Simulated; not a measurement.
# Two-dimensional YH2Si2, first-principles data

YH2Si2:
```yaml
crystal:
  lattice:
    - [3.21146, 0.00000, 0.00000]
    - [-1.60573, 2.78121, 0.00000]
    - [0.00000, 0.00000, 41.00000]
  atoms:
    - { symbol: H, position: [0.33333, 0.66667, 0.40764] }
    - { symbol: Si, position: [0.33333, 0.66667, 0.44426] }
    - { symbol: Y, position: [0.00000, 0.00000, 0.50000] }
    - { symbol: Si, position: [0.66667, 0.33333, 0.55574] }
    - { symbol: H, position: [0.66667, 0.33333, 0.59236] }
```
Free-standing layer in the xy plane with vacuum along z and no interaction between images.

Method: PBE (plane waves, PAW). Lattice and atoms are relaxed at this level; other levels are named.

### Structure

```json
{
 "In-plane lattice": "a = 3.211 Å",
 "distance_between_the_outermost_nuclei": "7.57 Å"
}
```

### Electronic structure

```json
{
 "electronic_character": "metallic",
 "work_function": "4.73 eV",
 "Gap with spin–orbit coupling": "none"
}
```

### Phonons

```json
{
 "highest_zone_centre_frequency": "262.7 meV",
 "Dynamical stability at Γ": "no clearly imaginary mode"
}
```

Space group P-3m1 (H-capped MSi2 (111) trilayer-type). The layer was typed in or built on a layer type; whether it exists free-standing was not checked. Symmetry was held in the PBE relaxation. No spin polarisation was allowed. As this level gives no gap, phonon frequencies hold no LO–TO term and depend on the k-mesh and smearing (Fermi–Dirac, 0.1 eV here). Scalar-relativistic: spin–orbit coupling is off unless named, which matters more the heavier the elements.

Potentials: the later of the program's two PAW sets.
